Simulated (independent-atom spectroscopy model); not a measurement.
## CfPt₅: photoelectron survey

Material: CfPt₅, density 19.186 g/cm³ (from a cell in the Crystallography Open Database). Peak areas are calculated for a homogeneous solid (computed cross sections, dipole angular factors, TPP-2M paths, tabulated binding energies of the elements, no chemical shifts). The TPP-2M gap parameter is set to 0, which shortens the paths if the solid is an insulator. Listed are full shells bound by more than 14 eV, with kinetic energy above 150 eV and area above 1 % of the strongest (a doublet is listed only if both partners pass the cuts on binding and kinetic energy, and then whole if its stronger partner passes 1 %); Auger lines and the 2s levels of N, O and F are left out, and shallow levels are bands in real solids.

Input settings:

```yaml
task: "xps"
elements: ["Cf", "Pt"]
counts: [1, 5]
density: 19.186   # g/cm^3
photon_energy: 1486.7   # eV
source_analyser_angle: 54.7   # deg
valence_electrons: 62
tpp_gap_parameter: 0.0   # eV
```

Conditions: photon energy 1486.7 eV, 54.7° between source and analyser.

| binding energy (eV) | assignment | relative intensity |
| --- | --- | --- |
| 51.7 | Pt 5p3/2 | 10.6 |
| 65.3 | Pt 5p1/2 | 4.5 |
| 71.2 | Pt 4f7/2 | 86.8 |
| 74.5 | Pt 4f5/2 | 68.2 |
| 101.7 | Pt 5s | 4.6 |
| 122.0 | Cf 5d5/2 | 8.7 |
| 137.0 | Cf 5d3/2 | 5.8 |
| 245.0 | Cf 5p3/2 | 5.0 |
| 314.6 | Pt 4d5/2 | 100.0 |
| 331.6 | Pt 4d3/2 | 68.0 |
| 341.0 | Cf 5p1/2 | 1.2 |
| 416.0 | Cf 5s | 1.3 |
| 519.4 | Pt 4p3/2 | 44.7 |
| 520.0 | Cf 4f7/2 | 58.7 |
| 538.0 | Cf 4f5/2 | 45.6 |
| 609.1 | Pt 4p1/2 | 15.5 |
| 725.4 | Pt 4s | 12.6 |
| 930.0 | Cf 4d5/2 | 20.1 |
| 991.0 | Cf 4d3/2 | 11.9 |
